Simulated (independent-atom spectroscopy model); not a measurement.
Angle-resolved photoemission from 15 nm Ni on GaAs

Simulated: angle-resolved photoelectron peak ratio of a uniform film on a substrate, with effective attenuation lengths from TPP-2M inelastic mean free paths (nominal band gaps) corrected for elastic scattering by the single-scattering albedo, Dirac-Hartree-Slater cross sections, magic-angle geometry in the dipole approximation. Angles are from the surface normal. Film Ni (8.82 g/cm³) on GaAs (5.32 g/cm³), photon energy 9251.7 eV, peaks Ni 1s (film) and As 2s (substrate).

Attenuation lengths: 1.12 nm for the film peak in the film, 7.40 nm for the substrate peak in the film and 11.0 nm in the substrate.

The ratio is R = R∞·[1 − exp(−d/(L_f cos θ))]/exp(−d/(L_s cos θ)), with L_f and L_s the first two lengths and R∞ = 3.459 the ratio of the bulk signals, which holds the third.

```csv
emission angle (°),film/substrate ratio
0,26.3
10,27.1
20,29.9
30,36.0
40,48.9
45,60.9
50,81.2
55,119
```
